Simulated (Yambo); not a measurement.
Yambo run on Cs$_{3}$Bi (space group Fm-3m, No. 225). The wavefunctions are PBE (stringent potentials; Quantum ESPRESSO, PseudoDojo norm-conserving, 88 Ry, without SOC) ones on a 2×2×2 mesh (25 occupied bands); a = b = c = 6.4883 Å, α = β = γ = 60.00°.

Yambo input:

```
rim_cut
gw0
dyson
el_el_corr
HF_and_locXC
ppa
em1d
RandQpts= 1000000
RandGvec= 1 Ry
EXXRLvcs= 88 Ry
VXCRLvcs= 352 Ry
Chimod= "HARTREE"
% BndsRnXp
 5 | 660 |
%
NGsBlkXp= 12 Ry
% LongDrXp
 1.0 | 1.0 | 1.0 |
%
PPAPntXp= 27.2114 eV
% GbndRnge
 1 | 660 |
%
GTermKind= "none"
DysSolver= "n"
ExtendOut
% QPkrange
 1 | 1 | 25 | 26 |
 3 | 3 | 25 | 25 |
%
```

k points by index: 1 = Γ, 3 = X.

Table of the .qp output:

```
#    K-point    Band    Eo [eV]    E [eV]    E-Eo [eV]    Vxc [eV]    Vnlxc [eV]    Sc|Eo [eV]    Sc|E [eV]    dSc/dw|Eo [eV]    Re(Z)    Im(Z)
#
    1    25    -0.439765    -1.193193    -0.753427    -9.603508    -11.27466    0.715772    0.917725    -7.292994    0.788632    -0.001649
    1    26    0.491962    0.374087    -0.117875    -7.526690    -4.046576    -3.626672    -3.597989    -6.629741    0.804089    -0.001684
    3    25    0.000000    -0.732083    -0.732083    -10.10342    -11.75345    0.721434    0.917950    -7.303440    0.788393    -0.001712
```
(The two width columns are left out.) Convergence of these settings isn't established.

Geometry relaxed with PBEsol.

The structure is a Materials Project entry; no match was found in the copy of COD used, and its stability was not checked.
